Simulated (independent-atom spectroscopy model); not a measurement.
**X-ray reflectivity of ZrN / V / Si**

Model calculation of the specular X-ray reflectivity by Parratt recursion with Névot-Croce roughness and Henke factors; no beam divergence or background; θ is the grazing angle of incidence, not 2θ. Photon energy 10000 eV; layers from the top.

```csv
layer,density (g/cm³),thickness (nm),roughness of its top (nm)
ZrN,6.09,4.15,0.52
V,6.11,19.8,0.97
Si,2.33,substrate,0.15
```

| θ (°) | log₁₀ R |
| --- | --- |
| 0.08 | -0.01 |
| 0.11 | -0.02 |
| 0.14 | -0.02 |
| 0.17 | -0.03 |
| 0.2 | -0.04 |
| 0.23 | -0.06 |
| 0.26 | -0.12 |
| 0.29 | -0.43 |
| 0.32 | -1.30 |
| 0.35 | -0.98 |
| 0.38 | -1.42 |
| 0.41 | -2.36 |
| 0.44 | -1.72 |
| 0.47 | -1.71 |
| 0.5 | -2.23 |
| 0.53 | -3.09 |
| 0.56 | -2.30 |
| 0.59 | -2.19 |
| 0.62 | -2.53 |
| 0.65 | -3.61 |
| 0.68 | -2.95 |
| 0.71 | -2.59 |
| 0.74 | -2.71 |
| 0.77 | -3.31 |
| 0.8 | -3.98 |
| 0.83 | -3.10 |
| 0.86 | -2.94 |
| 0.89 | -3.19 |
| 0.92 | -4.09 |
| 0.95 | -3.97 |
| 0.98 | -3.35 |
| 1.01 | -3.30 |
| 1.04 | -3.65 |
| 1.07 | -5.06 |
| 1.1 | -4.08 |
| 1.13 | -3.62 |
| 1.16 | -3.64 |
| 1.19 | -4.11 |
| 1.22 | -8.72 |
| 1.25 | -4.22 |
| 1.28 | -3.88 |
| 1.31 | -3.97 |
| 1.34 | -4.54 |
| 1.37 | -5.71 |
| 1.4 | -4.38 |
| 1.43 | -4.13 |
| 1.46 | -4.28 |
| 1.49 | -4.93 |
| 1.52 | -5.42 |
| 1.55 | -4.55 |

The reflectivity stays below one half from 0.29° on. Away from its ends the grid shows 10 minima deeper than 0.02 in log₁₀ R, and log₁₀ R is -4.5 at 1.55°.
